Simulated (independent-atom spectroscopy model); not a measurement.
## K₃NaS₂O₈: microprobe k-ratios

Material: K₃NaS₂O₈, density 2.703 g/cm³ (from a cell in the Crystallography Open Database). Simulated microprobe data: single-scattering Monte Carlo (8000 tracks, Dirac elastic cross sections, Joy-Luo stopping), k-ratios against notional pure-element standards, absorption on the way out, no fluorescence or Coster-Kronig feeding. H to Be give no line. Absorption of lines under 1 keV comes from tables that are poor there, so their k-ratios are uncertain by tens of per cent; lines near an edge of the matrix are ill-defined too.

Beam 20 keV at normal incidence, take-off angle 52.5°.

| line | mass share (%) | k-ratio | k / mass fraction | escaping fraction | mean depth (nm) |
| --- | --- | --- | --- | --- | --- |
| K Kα | 35.3 | 0.310 | 0.88 | 0.88 | 1000 |
| Na Kα | 6.9 | 0.0299 | 0.43 | 0.34 | 1200 |
| S Kα | 19.3 | 0.175 | 0.91 | 0.85 | 1100 |
| O Kα | 38.5 | 0.0787 | 0.20 | 0.11 | 1200 |

Run: 0.97 s of CPU time on 1 thread of Intel(R) Xeon(R) Processor @ 2.60GHz (shared host), peak memory 0.87 GiB. The time includes the standards where they had not yet been cached.
